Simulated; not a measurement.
Polymorphs of AlN, each relaxed with DFT-r²SCAN with PAW potentials:

A: rock salt (Fm-3m), a = b = c = 4.0366 Å, α = β = γ = 90.00°

B: zinc blende (F-43m), a = b = c = 4.370 Å, α = β = γ = 90.00°

C: wurtzite (P6_3mc), a = b = 3.1065 Å, c = 4.9782 Å, α = β = 90.00°, γ = 120.00°

D: sodalite-type framework (Pm-3n), a = 5.3284 Å, b = 5.3284 Å, c = 5.3284 Å, α = 90.00°, β = 90.00°, γ = 90.00°

Problem. Rank these by energy per atom at 0 K (lowest first), as r²SCAN gives it.

Solution. C (+0 meV/atom), B (+24 meV/atom), D (+134 meV/atom), A (+165 meV/atom)

Problem. Give each one's gap.

Solution. A 5.52 eV; B 3.93 eV; C 4.87 eV; D 3.01 eV.

Typed or built starts, not in the databases checked: D. Not the usual ambient phase: A; B; D. All cells were relaxed under the symmetry of their starts (and spin orders); stability against distortions was not tested throughout.

Energies hold the estimated change up to a 700 eV cutoff; steps of a few meV lie near the error of the meshes.

Potentials: the earlier of the program's two PAW sets.
